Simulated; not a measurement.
SrTiO$_{3}$ (cubic perovskite, space group No. 221) at seven volumes, DFT-PBEsol with PAW potentials, scaled uniformly. One row is withheld.

```json
[
 {"V (Å³/atom)": "10.725", "P (GPa)": "21.59"},
 {"V (Å³/atom)": "11.079", "P (GPa)": "13.20"},
 {"V (Å³/atom)": "11.432", "P (GPa)": "6.06"},
 {"V (Å³/atom)": "11.786", "P (GPa)": "0.00"},
 {"V (Å³/atom)": "12.139", "P (GPa)": "-5.16"},
 {"V (Å³/atom)": "12.493", "P (GPa)": "-9.55"},
 {"V (Å³/atom)": "12.847", "P (GPa)": "?"}
]
```

Question: Fit the shown pressures and predict the withheld one.

Answer: P = (3/2)B₀(x^(7/2) − x^(5/2))[1 + (3/4)(B′ − 4)(x − 1)] with x = (V₀/V)^(2/3). Least squares on the six rows gives V₀ = 11.786 Å³/atom, B₀ = 186 GPa, B′ = 4.37. At V = 12.847, x = 0.9442 and P = -13.29 GPa. The run itself gave -13.27 GPa.

Space group Pm-3m (cubic perovskite). The PBEsol relaxation kept the symmetry of its start. At this level the phase is dynamically unstable (imaginary phonons). The run is not spin-polarised.

Potentials: the earlier of the program's two PAW sets. The files were generated under PBE; for other functionals the program regenerates the frozen cores, and for LDA and PBEsol the local potential too.
